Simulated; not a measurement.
**How far is this MnFeSi2 from the hull?**

The calculation used DFT PBE, scalar-relativistic, plane waves, PAW. Settings: cutoff 420 eV, Γ-centred meshes spaced at most about 0.3 Å⁻¹, and about 0.25 Å⁻¹ or finer for metals (2π included), Gaussian smearing. Spin is collinear in cells that carry moments; the others ran without spin or lost their moments.

The zero of energy is the elements' standard structures at the same level; no fitted shifts are applied.

Temperature and zero-point effects are left out. The magnetic state reached may not be the lowest.

The competitors are the elements and 16 reference phases of this chemical system (from databases or known types, among them Fe11Si5, Fe2Si, Fe3Si, Fe5Si3, FeSi, FeSi2, Mn3Fe, Mn3Si), relaxed at the same level; some compounds that the Crystallography Open Database lists (Mn15Si26, Mn5Si2) aren't among them, so the margin is a lower bound.

The candidate was reached from: random cell.

```cif
data_structure
_symmetry_space_group_name_H-M 'P-6m2'
_symmetry_Int_Tables_number 187
_cell_length_a 3.5394
_cell_length_b 3.5394
_cell_length_c 4.7408
_cell_angle_alpha 90.000
_cell_angle_beta 90.000
_cell_angle_gamma 120.000
_cell_volume 51.43
loop_
_atom_site_label
_atom_site_type_symbol
_atom_site_symmetry_multiplicity
_atom_site_Wyckoff_symbol
_atom_site_fract_x
_atom_site_fract_y
_atom_site_fract_z
_atom_site_occupancy
Si1 Si 2 g 0.00000 0.00000 0.74580 1
Mn1 Mn 1 e 0.66667 0.33333 0.00000 1
Fe1 Fe 1 d 0.33333 0.66667 0.50000 1
```

The lowest competing mixture at this composition:

| phase | space group | source | share of atoms | ΔE_f (eV/atom) |
| --- | --- | --- | --- | --- |
| FeSi | P2_13 (No. 198) | COD | 0.5000 | -0.511 |
| MnSi | P2_13 (No. 198) | COD | 0.5000 | -0.452 |

Q: What are the hull's energy here, the candidate's formation energy and its margin?

A: The hull lies at -0.482 eV/atom, the weighted sum of the last column. The candidate has 0.037 eV/atom, which is at least 0.52 eV/atom above it. The candidate matches no cell in the subsets of the Crystallography Open Database and the Materials Project at hand. A phase this far over the hull is unlikely to be made. It holds Si–Si chains (shortest 2.33 Å). It carries parallel moments up to 1.1 μB, small opposite ones on other atoms.
